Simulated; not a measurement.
BeAg (CsCl type, space group No. 221), plane-wave PAW PBEsol, all energies at zero smearing, with the estimated change up to a 700 eV cutoff added, with one set of potentials and settings (totals compare only within such a set). Cell of 2 atoms (1 Be, 1 Ag): -7612.477 eV.

| element | reference phase | E (eV/atom) |
|---|---|---|
| Be | P6_3/mmc, 2 atoms in the cell | -90.3485 |
| Ag | P6_3/mmc, 4 atoms in the cell | -7522.3024 |

Formation energy per atom, worked out: (-7612.477 − 1×(-90.3485) − 1×(-7522.3024))/2 = 0.087 eV/atom (8 kJ per mol of atoms), at 0 K, without zero-point energy or fitted corrections.

Space group Pm-3m (CsCl type). The start of the workflow was typed in or built on a structure type; neither database checked (COD, Materials Project) lists it. Its standing as an ambient phase is unchecked. Symmetry was held in the PBEsol relaxation; of distortions, only those at the zone centre were tested. No spin polarisation was allowed. The references are the lowest solids computed at this level, not always the standard phases.

Potentials: the earlier of the program's two PAW sets. The files were generated under PBE; for other functionals the program regenerates the frozen cores, and for LDA and PBEsol the local potential too.
